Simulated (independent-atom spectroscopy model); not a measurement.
CeYGe₄Pt₄: ion backscattering

Material: CeYGe₄Pt₄, density 11.287 g/cm³ (from a DFT-relaxed cell). Calculated for a thin film: kinematic factor at the mean atomic weight, Rutherford cross section in the laboratory frame with L'Ecuyer screening, area = atoms × cross section. Energy loss, isotope splitting and nuclear resonances are left out, resolution is ideal, and atoms about as light as the ion give no peak.

Conditions: 2 MeV ⁴He ions, scattering angle 170°.

```tsv
energy (keV)	assignment	relative intensity	kinematic factor	cross section (b/sr)
1607	Ge	16.9	0.8033	1.33
1672	Y	6.3	0.8362	1.98
1786	Ce	13.9	0.8928	4.37
1844	Pt	100.0	0.9218	7.87
```

Q: How do the shares of the listed intensity compare with the atomic fractions?

A: Pt: 72.9 % of the intensity, 40.0 % of the atoms; Ge: 12.4 % of the intensity, 40.0 % of the atoms; Ce: 10.1 % of the intensity, 10.0 % of the atoms; Y: 4.6 % of the intensity, 10.0 % of the atoms. The Rutherford cross section grows roughly as Z².
